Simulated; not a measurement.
GaAgSe2:
```xyz
8
Lattice="-2.9580 2.9580 5.5524 2.9580 -2.9580 5.5524 2.9580 2.9580 -5.5524" Properties=species:S:1:pos:R:3 pbc="T T T"
Ag     0.0000     0.0000     0.0000
Ag     0.0000     2.9580     2.7762
Ga     0.0000     0.0000     5.5524
Ga     2.9580     0.0000     2.7762
Se     1.6276     1.4790     1.3881
Se     1.4790     4.2884    -1.3881
Se     1.3304     1.4790     6.9405
Se     1.4790    -1.3304     4.1643
```

DFT-PBEsol with PAW potentials gives a gap of 0.23 eV without spin–orbit coupling, maximum at Γ, minimum at Γ.

### Question
What happens when spin–orbit coupling is switched on?

### Answer
The gap falls by 0.04 eV, to 0.19 eV; maximum on the S0–Γ line, 97 % of the way from S0, minimum at Γ. The small gap may have closed and reopened with inverted band order, as semilocal functionals often give for heavy narrow-gap crystals.

Space group I-42d (chalcopyrite). The cell was relaxed with PBEsol under the symmetry of its start. The run is not spin-polarised.

Potentials: the later of the program's two PAW sets.
